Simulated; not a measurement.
**Bi3H2: settings compared**

The input file (plane waves):

```yaml
crystal:
  lattice:
    - [-2.042224, 3.385907, 4.230582]
    - [4.084448, 0.0, 0.0]
    - [2.042224, 3.385907, -4.230582]
  atoms:
    - { symbol: Bi, position: [0.0, 0.0, 0.0] }
    - { symbol: Bi, position: [0.7032, 0.5, 0.7032] }
    - { symbol: Bi, position: [0.2968, 0.5, 0.2968] }
    - { symbol: H, position: [0.7245, 0.2245, 0.2755] }
    - { symbol: H, position: [0.2755, 0.7755, 0.7245] }
  symmetry: { tolerance: 0.0003 }
kpoints:
  mp_grid: { grid: [5, 5, 5], shift: [0, 0, 0] }
magnetization:
  spin_polarized: false
scf:
  occupations: { method: fermi_dirac }
hamiltonian:
  pseudopotentials: { kind: paw }
  xc: r2scan
basis:
  ecutwfc: 500
output:
  forces: true
  stress: true
  eigenvalues: true
  write_density: true
  write_potential: true
  elf: true
  volumetric_format: npy
relax:
  max_steps: 40
  cell: {}
```

Launch command:

```bash
dft run input.yaml --threads 1 --pin off --max-ram 2560MiB --backend cpu --events-out ev --progress --plain --runs-dir out
```

Origin of the cell: a known structure type with other elements, at an estimated volume, so it need not be a known compound.

The smearing width isn't typed, so it takes its default of 0.1 eV.

Output of this run (shortened):

```
Pseudopotentials: kind: paw
Pseudopotential: Bi, paw, valence charge 15, recommended cutoff 500 eV (meta_gga), Bi.paw
Pseudopotential: H, paw, valence charge 1, recommended cutoff 500 eV (meta_gga), H.paw
Functional definition: r2SCAN
  exchange = r2scan_x(k0 = k0, k1 = k1, a1 = a1)
  correlation = r2scan_c
Crystal: 5 atoms, lattice volume = 117.014 Å³
Basis set: ecut = 500 eV, 2985 PW (Γ), exchange–correlation on 180×120×180 points (64 copies of the dense FFT grid, shifted against one another)
Bands: 29, of which v1, the nominal top of the filled ones, is band 24 counted from 1 (23 counted from 0)
Symmetry: 8 space group operations
Space group: Immm (ITA 71), of the structure as read, at distance tolerance 1.5e-3 Å
[… 6 lines left out …]
Initial density: superposition of atomic densities (neutral atoms: chi_scale 0, normalization atom), corrected by the library's trained network
Functional: x = r2scan, c = r2scan; τ floored in thin density (d = 2e-4 eV/Å³)
SCF iter   1: F=—  HF=-37259.030745 eV  Δρ=4.04e-3  dr2=2.52e-2  dr2_τ=2.96e-3
SCF iter   2: F=—  HF=-37259.055621 eV  Δρ=2.41e-3  dr2=1.09e-2  dr2_τ=1.40e-4
SCF iter   3: F=—  HF=-37259.055438 eV  Δρ=5.94e-4  dr2=9.17e-4  dr2_τ=9.22e-6
SCF iter   4: F=—  HF=-37259.055589 eV  Δρ=2.37e-4  dr2=1.32e-4  dr2_τ=1.12e-6
SCF iter   5: F=—  HF=-37259.055633 eV  Δρ=7.09e-5  dr2=1.11e-5  dr2_τ=1.84e-7
SCF iter   6: F=—  HF=-37259.055622 eV  Δρ=1.58e-5  dr2=3.20e-7  dr2_τ=6.78e-9
SCF iter   7: F=-37259.055623 eV  HF=-37259.055623 eV  Δρ=5.01e-6  dr2=3.51e-8  dr2_τ=4.46e-10
relax step   1: F+E_penalty+E_count = -37259.055623 eV  Δ(F+E_penalty+E_count) = +0.000e0 eV  max|allowed force component| = 2.720e-1 eV/Å  Δτ_max = 0.0000 Å  P = +6.903 GPa  Ω = 117.014 Å³ […]
relax step   2: F+E_penalty+E_count = -37259.630492 eV  Δ(F+E_penalty+E_count) = -5.749e-1 eV  max|allowed force component| = 2.329e-1 eV/Å  Δτ_max = 0.0299 Å  P = +1.373 GPa  Ω = 123.721 Å³ […]
relax step   3: F+E_penalty+E_count = -37259.992665 eV  Δ(F+E_penalty+E_count) = -3.622e-1 eV  max|allowed force component| = 1.853e-1 eV/Å  Δτ_max = 0.0600 Å  P = -0.586 GPa  Ω = 121.972 Å³ […]
relax step   4: F+E_penalty+E_count = -37260.304304 eV  Δ(F+E_penalty+E_count) = -3.116e-1 eV  max|allowed force component| = 9.963e-2 eV/Å  Δτ_max = 0.0458 Å  P = -1.137 GPa  Ω = 117.145 Å³ […]
relax step   5: F+E_penalty+E_count = -37260.606526 eV  Δ(F+E_penalty+E_count) = -3.022e-1 eV  max|allowed force component| = 5.306e-2 eV/Å  Δτ_max = 0.0235 Å  P = -1.050 GPa  Ω = 111.670 Å³ […]
[… 19 lines left out …]
relax step  25: F+E_penalty+E_count = -37262.111965 eV  Δ(F+E_penalty+E_count) = -8.462e-4 eV  max|allowed force component| = 2.087e-2 eV/Å  Δτ_max = 0.0060 Å  P = -0.062 GPa  Ω = 110.949 Å³ […]
relax step  26: F+E_penalty+E_count = -37262.112299 eV  Δ(F+E_penalty+E_count) = -3.343e-4 eV  max|allowed force component| = 6.182e-3 eV/Å  Δτ_max = 0.0101 Å  P = -0.029 GPa  Ω = 110.848 Å³ […]
relax step  27: F+E_penalty+E_count = -37262.111998 eV  Δ(F+E_penalty+E_count) = +3.010e-4 eV  max|allowed force component| = 3.236e-2 eV/Å  Δτ_max = 0.0050 Å  P = +0.168 GPa  Ω = 110.635 Å³ […]
relax step  28: F+E_penalty+E_count = -37262.112360 eV  Δ(F+E_penalty+E_count) = -6.027e-5 eV  max|allowed force component| = 8.363e-4 eV/Å  Δτ_max = 0.0022 Å  P = -0.001 GPa  Ω = 110.832 Å³ […]
relax step  29: F+E_penalty+E_count = -37262.114675 eV  Δ(F+E_penalty+E_count) = -2.316e-3 eV  max|allowed force component| = 8.773e-4 eV/Å  Δτ_max = 0.0000 Å  P = +0.010 GPa  Ω = 110.832 Å³  stress off target by 4.32e-2 GPa […]
SCF 29 converged in 8 iterations: F = -37262.114675 eV  dr2 = 7.45e-12
basis re-selected at this cell: Δ(F+E_penalty+E_count) = -2.316e-3 eV, ΔP = +0.010 GPa vs the last step (what re-selecting the basis moved, of the pressure what is left beyond the Pulay corre […]
SCF converged after 8 iterations
Free energy (F): -37262.114675 eV
Harris-Foulkes:  -37262.114675 eV  (|F-HF|=0.00e0)
Internal energy: -37262.041618 eV  (E = F + TS)
E sigma→0 (E₀):  -37262.078147 eV
Entropy (-TS):   -0.073057 eV (-14.611 meV/atom)
Fermi energy:    9.381451 eV
--- Per-component energies (eV) ---
  E_band       = -366.706174
  E_kinetic    = 928.396353
  E_local      = -4622.916681  (includes V_loc(G=0)·N_el)
  E_nonlocal   = 1687.437596
  E_hartree    = 1494.070163
  E_xc         = -438.312634
  E_vxc        = -491.450074  (∫ρ·V_xc dr)
  E_paw        = -32067.831899  (= ΣΔE_a)
  E_vpaw       = -889.847692  (= ΣTr[D̂ρ^β])
  E_aug_tail   = -0.001678  (compensation charges beyond the density's cutoff)
  E_vtau       = 33.535724  (kinetic-family band-sum trace: ∫τ·v_τ [+ j·A + Jᵃ·Aᵃ] dr)
  E_ewald      = -4245.509480
  E_core_change = 2.626642  (= ΣΔE_core)
  E_smearing   = -0.073057  (= −TS)
  Σ components = -37262.114675   (vs F -37262.114675, Δ=0.00e0)
--- Forces (eV/Å), atoms counted from 1 ---
  atom   1  Bi     0.000000     0.000000     0.000000
  atom   2  Bi     0.000000    -0.000424     0.000000
  atom   3  Bi     0.000000     0.000424     0.000000
  atom   4  H      0.000000     0.000000    -0.000877
  atom   5  H      0.000000     0.000000     0.000877
  max |Σ_I F_I| component: 0.00e0 eV/Å
--- Stress (GPa, compression-positive) ---
       -0.005956       0.000000       0.000000
        0.000000       0.043232       0.000000
        0.000000       0.000000      -0.008666
  P = ⅓ Tr σ = 0.0095 GPa (0.095 kbar)
--- Relaxed structure (27 steps of the walk, 25 accepted, 2 SCFs on fresh bases) ---
  F+E_penalty+E_count = -37262.114675 eV   max|allowed force component| = 8.773e-4 eV/Å   (the final SCF, on the basis selected at the relaxed cell)
  cell:  # Å, volume = 110.8318 Å³
    - [-1.665054, 5.098525, 3.263860]
    - [3.330107, 0.0, 0.0]
    - [1.665054, 5.098525, -3.263860]
  atoms:
    - { symbol: Bi, position: [-4.651e-19, -4.907e-19, 5.163e-19] }
    - { symbol: Bi, position: [0.651382, 0.500000, 0.651382] }
    - { symbol: Bi, position: [0.348618, 0.500000, 0.348618] }
    - { symbol: H, position: [0.807033, 0.307033, 0.192967] }
    - { symbol: H, position: [0.192967, 0.692967, 0.807033] }
```

The same input was run again with these changes:

1. `basis.ecutwfc` 500 → "200 eV"
2. `scf.occupations.method` fermi_dirac → cold; `scf.occupations.width` default → 0.05
3. `kpoints.mp_grid.grid` [5, 5, 5] → [3, 3, 3]; `scf.occupations.method` fermi_dirac → cold; `scf.occupations.width` default → 0.01
4. `accuracy` default → low

```
 run                       end  SCF iterations  volume (Å³/atom)  max force component (eV/Å)  gap on mesh (eV)  moment (μB)  ΔE(σ→0) (meV/atom)
base                 converged             225             22.17                       0.001                 –            –                   0
   1  relaxation steps ran out             254                 –                           –                 –            –                   –
   2                 converged             226             22.36                       0.003                 –            –                0.36
   3                 converged             207             20.61                       0.002                 –            –              -49.94
   4                 converged             225             22.17                       0.001                 –            –                0.00
```

Energies are compared only where functional, datasets, charge and starting cell are the same.

Run 3 relaxed to another structure than the base run, so its differences aren't those of the setting alone.

Not properties of the system: run 3 (too coarse or loose: `kpoints.mp_grid.grid` = [3, 3, 3]).

Caveats of the base run: no moments, though an odd count or open d shells may carry them; no spin-orbit coupling, though heavy elements are present; the k mesh is coarse if the cell is a metal; the relaxation held the start's symmetry, so the end may be a saddle point.

Time of the base run: 6.6 min on 1 thread of Arm Neoverse V2, with other jobs on the host, peak memory 0.69 GiB, from the program's own first density.
